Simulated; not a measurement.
A starting guess for NaF:

```
CELL_PARAMETERS angstrom
      0.00000     2.46685     2.46685
      2.46685     0.00000     2.46685
      2.46685     2.46685     0.00000
ATOMIC_POSITIONS crystal
  Na 0.00000 0.00000 0.00000
  F  0.25000 0.25000 0.25000
```

Problem. What pressure does DFT-r²SCAN with PAW potentials find here?

Solution. 3.5 GPa.

Problem. Cell and atoms are relaxed under the start's symmetry. What changes?

Solution. The volume grows by 8.1 % and the energy changes by -12 meV/atom; space group F-43m. Structure at the end of this relaxation, on an 8×8×8 k-mesh:
```
CELL_PARAMETERS angstrom
      0.00000     2.53186     2.53186
      2.53186     0.00000     2.53186
      2.53186     2.53186     0.00000
ATOMIC_POSITIONS crystal
  Na 0.00000 0.00000 0.00000
  F  0.25000 0.25000 0.25000
```

The start of the workflow was typed in or built on a structure type; neither database checked (COD, Materials Project) lists it. It is not the phase usual at ambient conditions (space group No. 225). Symmetry was held in the r²SCAN relaxation; its stability against distortions is not shown here.

Potentials: the later of the program's two PAW sets.
